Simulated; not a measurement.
Here is the system:

PbS:
```yaml
crystal:
  lattice:
    - [4.12313, 0.00000, 0.00000]
    - [-2.06157, 3.57074, 0.00000]
    - [0.00000, 0.00000, 7.33320]
  atoms:
    - { symbol: Pb, position: [0.00000, 0.00000, 0.00000] }
    - { symbol: Pb, position: [0.00000, 0.00000, 0.50000] }
    - { symbol: S, position: [0.33333, 0.66667, 0.25000] }
    - { symbol: S, position: [0.66667, 0.33333, 0.75000] }
```

This is the r²SCAN-relaxed structure.

Q: All from the unnamed program at the r²SCAN level (PAW), unless another level is named. Predict the Bader charges.

A: Pb +1.05, S -1.05 e.

Space group P6_3/mmc (NiAs type). The start of the workflow was typed in or built on a structure type; neither database checked (COD, Materials Project) lists it. It is not the phase usual at ambient conditions (space group No. 225). Symmetry was held in the r²SCAN relaxation; whether a distortion lowers the energy is not shown. Scalar-relativistic: spin–orbit coupling is off unless named, which matters more the heavier the elements.

Potentials: the later of the program's two PAW sets.
